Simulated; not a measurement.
## SnO2: field gradients at two levels of theory

Cell: a computed structure from the Materials Project (it need not be an observed phase), whose atoms a relaxation with PBE at fixed cell left in place.

Space group P4_2/mnm (No. 136); a = 4.7648, c = 3.2075 Å.

```
site  Wyckoff  site symmetry       x       y       z
  Sn       2a           m.mm  0.5000  0.5000  0.5000
   O       4f           m.2m  0.1940  0.8060  0.5000
```

One atom of each set is listed.

First run. Level of theory: DFT, PBE, plane waves and PAW, scalar-relativistic, 420 eV cutoff, Γ-centred 7×7×10 k-points, Fermi–Dirac smearing 0.01 eV.

| site | V_zz (10²¹ V/m²) | η |
| --- | --- | --- |
| Sn | 5.50 | 0.71 |
| O | -10.81 | 0.13 |

Second run. The same atoms and settings, except that the functional is r2SCAN and the cutoff is 500 eV.

Problem. What does the second run give?

Solution. 

```csv
site,V_zz,η,change of V_zz
Sn,5.45,0.69,-0.05
O,-10.53,0.11,+0.28
```

The largest change of V_zz is on O, from -10.81 to -10.53. In per cent, |V_zz| changes by -1 on Sn, -3 on O (all sites that start above 0.5). Isomer shifts (Sn against SnO₂, from the density at the nucleus and a line fitted to measured compounds for each functional; the lines scatter by about 0.1 mm/s, so smaller changes between functionals mean little): Sn -0.01 → 0.00 mm/s.

For the first run: At this cell the PBE pressure is 7 GPa, so with PBE the cell would grow if it were relaxed. The entry's cell may itself be off. Without spin–orbit coupling (the program notes it for Sn) the gradients can shift by some per cent, and by up to a factor of two, as the program warns.
For the second run: Without spin–orbit coupling (the program notes it for Sn) the gradients can shift by some per cent, and by up to a factor of two, as the program warns. With these PAW files V_zz is typically within 2 to 3 % of all-electron values, but misses above 10 % occur on Sn.

Of two timed runs behind this (inputs of 6 atoms), the shorter took 30 s of wall time and the longer 45 s, on one thread of Arm Neoverse N1. Launch command: `dft run input.yaml --threads 1 --pin off --max-ram 3072MiB --backend cpu --events-out ev --progress --plain --runs-dir out`. The hosts were shared with other jobs. The program was a development build.
